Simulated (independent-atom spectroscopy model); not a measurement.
X-ray reflectivity of GaP / Ta / Si

Model calculation of the specular X-ray reflectivity by Parratt recursion with Névot-Croce roughness and Henke factors; no beam divergence or background; θ is the grazing angle of incidence, not 2θ. Photon energy 8047.8 eV; layers from the top.

| layer | density (g/cm³) | thickness (nm) | roughness of its top (nm) |
| --- | --- | --- | --- |
| GaP | 3.89 | 3.13 | 0.46 |
| Ta | 14.75 | 32.8 | 0.29 |
| Si | 2.33 | substrate | 0.31 |

(θ (°), log₁₀ R): (0.080, -0.01), (0.110, -0.01), (0.140, -0.02), (0.170, -0.02), (0.200, -0.02), (0.230, -0.03), (0.260, -0.04), (0.290, -0.04), (0.320, -0.05), (0.350, -0.06), (0.380, -0.08), (0.410, -0.11), (0.440, -0.16), (0.470, -0.29), (0.500, -0.65), (0.530, -0.94), (0.560, -1.31), (0.590, -1.26), (0.620, -2.12), (0.650, -1.70), (0.680, -1.70), (0.710, -2.69), (0.740, -2.33), (0.770, -1.96), (0.800, -2.31), (0.830, -4.34), (0.860, -2.41), (0.890, -2.21), (0.920, -2.64), (0.950, -3.91), (0.980, -2.51), (1.010, -2.35), (1.040, -2.80), (1.070, -3.71), (1.100, -2.62), (1.130, -2.48), (1.160, -2.91), (1.190, -3.71), (1.220, -2.75), (1.250, -2.61)

The reflectivity stays below one half from 0.5° on. Away from its ends the grid shows 7 minima deeper than 0.02 in log₁₀ R, and log₁₀ R is -2.6 at 1.25°.
